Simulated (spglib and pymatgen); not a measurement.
# TmTe: one structure

TmTe: cubic, a = 6.0560 Å, b = 6.0560 Å, c = 6.0560 Å, α = 90.00°, β = 90.00°, γ = 90.00°.

Q: Compute d for (332) and (320) and their interplanar angle.

A: d(332) = 1.291 Å, d(320) = 1.680 Å, angle between normals 27.5°; both lie in the zone [-4 6 -3].

Q: Give the spacings of the planes (-1 1 0) and (-1 3 1) and the angle between them.

A: d(-1 1 0) = 4.282 Å, d(-1 3 1) = 1.826 Å, angle between normals 31.5°; both lie in the zone [1 1 -2].

Q: Compute d for (1 -1 3) and (-1 -1 3) and their interplanar angle.

A: d(1 -1 3) = 1.826 Å, d(-1 -1 3) = 1.826 Å, angle between normals 35.1°; both lie in the zone [0 -3 -1].

Structure: Materials Project mp-237, relaxed with DFT. Analysis: spglib and pymatgen, 0.01 Å.
